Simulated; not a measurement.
LaTiGe:
```
CELL_PARAMETERS angstrom
      4.16955     0.00000     0.00000
      0.00000     4.16955     0.00000
      0.00000     0.00000     8.25089
ATOMIC_POSITIONS crystal
  La 0.00000 0.50000 0.35074
  La 0.50000 0.00000 0.64926
  Ti 0.50000 0.50000 0.00000
  Ti 0.00000 0.00000 0.00000
  Ge 0.50000 0.00000 0.21190
  Ge 0.00000 0.50000 0.78810
```
The run started spin-polarised and ended ferromagnetic, with 3.90 μB per cell.

Relaxed with r²SCAN. Special points in fractions of this cell's reciprocal vectors: Γ (0.000, 0.000, 0.000); X (0.000, 0.500, 0.000); M (0.500, 0.500, 0.000); Z (0.000, 0.000, 0.500); R (0.000, 0.500, 0.500); A (0.500, 0.500, 0.500).

**Question.** List the band energies nearest the Fermi level at these points for r²SCAN (plane waves, PAW).

**Answer.** In eV from the Fermi level; about four levels below and three above (degenerate sets whole), none deeper than 8.9 eV; points with the same levels are listed once.

```csv
k,below,above
Γ ↑,-1.24 -0.64 -0.64 -0.56,0.50 0.74 1.16
X ↑,-0.43 -0.43 -0.42 -0.42,0.98 0.98 1.31 1.31
M ↑,-0.99 -0.99 -0.95 -0.95,0.01 0.01 1.37 1.37
Z ↑,-0.76 -0.76 -0.55 -0.52 -0.45,1.61 1.61 1.69 1.69
R ↑,-0.73 -0.73 -0.28 -0.28,0.47 0.47 0.82 0.82
A ↑,-0.92 -0.92 -0.91 -0.91,0.02 0.02 1.49 1.49
Γ ↓,-0.74 -0.51 -0.45 -0.45,0.42 0.89 0.95
X ↓,-1.50 -1.50 -0.11 -0.11,0.64 0.64 1.17 1.17
M ↓,-1.75 -1.75 -0.27 -0.27,0.85 0.85 1.50 1.50
Z ↓,-1.57 -1.57 -0.58 -0.58 -0.19,0.20 0.29 0.42
R ↓,-1.86 -1.86 -1.47 -1.47,0.26 0.26 1.04 1.04
A ↓,-1.76 -1.76 -0.17 -0.17,0.86 0.86 1.29 1.29
```

Space group P4/nmm. The workflow started from a Materials Project entry (that database holds measured and hypothetical structures alike); the Crystallography Open Database copy checked does not list it. Its standing as an ambient phase is unchecked. The r²SCAN relaxation kept the symmetry of its start; its stability against distortions is not shown here. Magnetic state: ferromagnetic, chosen from 4 collinear starts compared on coarse meshes (ties went to the first, and starts can fall back to one state), not a proven ground state. Other orbital occupations within this spin state were not tried. Scalar-relativistic: spin–orbit coupling is off unless named, which matters more the heavier the elements.

Potentials: the later of the program's two PAW sets.
